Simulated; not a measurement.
Values for one crystal, relaxed and computed with PBEsol (plane waves, PAW); other levels are named.

```yaml
volume_per_atom: 16.54 Å³
electronic_character: metallic (no gap)
Formation energy from the elements (no fitted shifts): 0.018 eV/atom
Density of states at the Fermi level: 0.40 states/eV per atom (mean over ±0.08 eV)
```

**Question.** Pick the material that matches.
A. AlAg, Cmcm (Ag on 4c, Al on 4c)
B. AlNi, CsCl type
C. ZrMo, Cmcm (Zr on 4c, Mo on 4c)
D. ZrAg, rock salt

**Answer.** A, AlAg, Cmcm (Ag on 4c, Al on 4c)

The start of the workflow was typed in or built on a structure type; neither database checked (COD, Materials Project) lists it. Its standing as an ambient phase is unchecked. The cell was relaxed with PBEsol under the symmetry of its start; whether a distortion lowers the energy is not shown. The run is not spin-polarised. The references are the lowest solids computed at this level, not always the standard phases. Scalar-relativistic: spin–orbit coupling is off unless named, which matters more the heavier the elements.

Potentials: the earlier of the program's two PAW sets. The files were generated under PBE; for other functionals the program regenerates the frozen cores, and for LDA and PBEsol the local potential too.
